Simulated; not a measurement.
GaN:
```
CELL_PARAMETERS angstrom
      2.95817     0.00000     0.00000
     -1.47908     2.56185     0.00000
      0.00000     0.00000     5.03307
ATOMIC_POSITIONS crystal
  Ga 0.00000 0.00000 0.00000
  Ga 0.00000 0.00000 0.50000
  N  0.33333 0.66667 0.25000
  N  0.66667 0.33333 0.75000
```

Relaxed with HSE06. Special points in fractions of this cell's reciprocal vectors: Γ (0.000, 0.000, 0.000); M (0.500, 0.000, 0.000); K (0.333, 0.333, 0.000); A (0.000, 0.000, 0.500); L (0.500, 0.000, 0.500); H (0.333, 0.333, 0.500).

### Question
List the band energies nearest the valence-band maximum at these points for HSE06 in a plane-wave PAW code.

### Answer
In eV from the valence-band maximum; about four levels below and three above (degenerate sets whole), none deeper than 8.9 eV; points with the same levels are listed once.

| k | below | above |
|---|---|---|
| Γ | -0.58 -0.58 -0.14 -0.14 | 2.97 5.92 11.41 |
| M | -5.45 -3.13 -2.88 -0.30 | 5.03 6.30 6.61 |
| K | -4.34 -4.34 -3.66 -3.66 | 2.69 9.50 10.73 10.73 |
| A | -0.33 -0.33 -0.33 -0.33 | 5.80 5.80 10.93 10.93 |
| L | -2.39 -2.39 -1.90 -1.90 | 4.31 4.31 9.32 9.32 |
| H | -6.24 -6.24 -0.85 -0.85 | 6.97 6.97 7.00 7.00 |

Space group P6_3/mmc (NiAs type). A made-up cell: these elements were put on the sites of a structure type; the Crystallography Open Database copy checked does not list it. It is not the phase usual at ambient conditions (space group No. 186, 216). The HSE06 relaxation kept the symmetry of its start; its stability against distortions is not shown here. The hybrid was solved on a coarse mesh, the path and, where they were found, the r²SCAN edge points; its band edges are the extreme levels among these. Scalar-relativistic: spin–orbit coupling is off unless named, which matters more the heavier the elements.

Potentials: the later of the program's two PAW sets.
